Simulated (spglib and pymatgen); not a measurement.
Film: HfSO, P2₁3 (No. 198), a = b = c = 5.6597 Å, α = β = γ = 90.00°.

Substrate: SrTiO3, Pm-3m (No. 221), a = b = c = 3.9127 Å, α = β = γ = 90.00°; face (110).

### Question
Find a small coincidence cell for low-index faces of HfSO on SrTiO3 (110), and its misfit.

### Answer
Several could match; the one computed here: lattice matching after Zur and McGill, cells up to 250 Å², about 3 % in length and 1 % in angle, strain as put on the film; geometry alone, chemistry at the interface ignored.

| film face | film meshes | substrate meshes | area (Å²) | side 1 (Å) | side 2 (Å) | angle (°) | strain 1 (%) | strain 2 (%) |
|---|---|---|---|---|---|---|---|---|
| (001) | 7 | 10 | 216.5 | 5.53 | 39.13 | 90.0 | -2.2 | -1.2 |
| (110) | 1 | 2 | 43.3 | 5.53 | 7.83 | 90.0 | -2.2 | -2.2 |
| (111) | 4 | 10 | 216.5 | 7.83 | 27.67 | 90.0 | -2.2 | -0.2 |
| (211) | none | – | – | – | – | – | – | – |

SrTiO3: Structure: Materials Project mp-5229, relaxed with DFT.

Structure: Materials Project mp-7787, relaxed with DFT. Analysis: spglib and pymatgen, 0.01 Å.
